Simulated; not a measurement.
TiTe$_{2}$:
```yaml
crystal:
  lattice:
    - [1.82981, 1.05644, 6.49905]
    - [-1.82981, 1.05644, 6.49905]
    - [0.00000, -2.11288, 6.49905]
  atoms:
    - { symbol: Ti, position: [0.00047, 0.00047, 0.00047] }
    - { symbol: Te, position: [0.75581, 0.75581, 0.75581] }
    - { symbol: Te, position: [0.57703, 0.57703, 0.57703] }
```

Relaxed with LDA. Special points in fractions of this cell's reciprocal vectors: Γ (0.000, 0.000, 0.000); T (0.500, 0.500, 0.500); H2 (0.816, 0.184, 0.500); H0 (0.500, -0.184, 0.184); L (0.500, 0.000, 0.000); S0 (0.342, -0.342, 0.000); S2 (0.658, 0.000, 0.342); F (0.500, 0.000, 0.500).

Q: List the band energies nearest the Fermi level at these points for the unnamed program at the LDA level (PAW).

A: In eV from the Fermi level; about four levels below and three above (degenerate sets whole), none deeper than 8.9 eV; points with the same levels are listed once.

```csv
k,below,above
Γ,-0.95 -0.95 -0.19 -0.19,0.46 1.01 2.64 2.64
T,-1.02 -1.02 -0.09 -0.09,1.26 2.80 2.80
H2,-3.69 -3.00 -2.31 -0.96,0.71 1.46 2.13
L,-1.69 -0.67 -0.30 -0.04,1.68 1.90 2.99
S0,-3.73 -2.96 -2.33 -0.97,0.72 1.44 2.16
F,-1.44 -1.37 -0.86 -0.05,1.62 1.95 2.87
```

Space group R3m. The cell is a constructed one: a structure type filled with these elements; neither database checked (COD, Materials Project) lists it. COD files the formula under space group No. 164, so this cell is another polymorph or a model. Its standing as an ambient phase is unchecked. The LDA relaxation kept the symmetry of its start; whether a distortion lowers the energy is not shown. No spin polarisation was allowed. A crystal of weakly bound layers computed without a dispersion correction: the cell and the soft elastic constants depend strongly on that. Scalar-relativistic: spin–orbit coupling is off unless named, which matters more the heavier the elements.

Potentials: the earlier of the program's two PAW sets. The files were generated under PBE; for other functionals the program regenerates the frozen cores, and for LDA and PBEsol the local potential too.
